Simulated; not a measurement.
YSiNO2 (P4/mmm), relaxed with PBEsol (plane waves, PAW): a = b = 3.575 Å, c = 3.685 Å, α = β = γ = 90.00°.

```
Property                         Result
-------------------------------  ------
gap (eV)                           1.51
ΔH_f (eV/atom)                    -2.40
B₀ by P(V) fit (GPa)                254
K_Hill (GPa)                        255
G_Hill (GPa)                        180
electron conductivity mass (mₑ)    0.35
Θ_D (K)                             871
```

Task: The same phase is relaxed and computed with r²SCAN in the same code. What are the cell and these values now?

Result: a = 3.5784 Å, b = 3.5784 Å, c = 3.6966 Å, α = 90.00°, β = 90.00°, γ = 90.00°.

* **gap (eV)**: 2.08
* **ΔH_f (eV/atom)**: -2.51
* **B₀ by P(V) fit (GPa)**: 263
* **K_Hill (GPa)**: 264
* **G_Hill (GPa)**: 186
* **electron conductivity mass (mₑ)**: 0.38
* **Θ_D (K)**: 888

Typed or built starts, not in the databases checked: YSiNO2, P4/mmm (Y on 1b, Si on 1c, N on 1d, O on 2f). Unstable at this level: YSiNO2, P4/mmm (Y on 1b, Si on 1c, N on 1d, O on 2f) with PBEsol. All cells were relaxed under the symmetry of their starts (and spin orders); stability against distortions was not tested throughout. Rows with no word on spin ran without spin polarisation. Spin–orbit coupling is left out wherever it is not named.

Potentials: the later of the program's two PAW sets.

The program is a plane-wave DFT code.

Formation energies count from the lowest solids of the elements computed at the same level, not from gases.
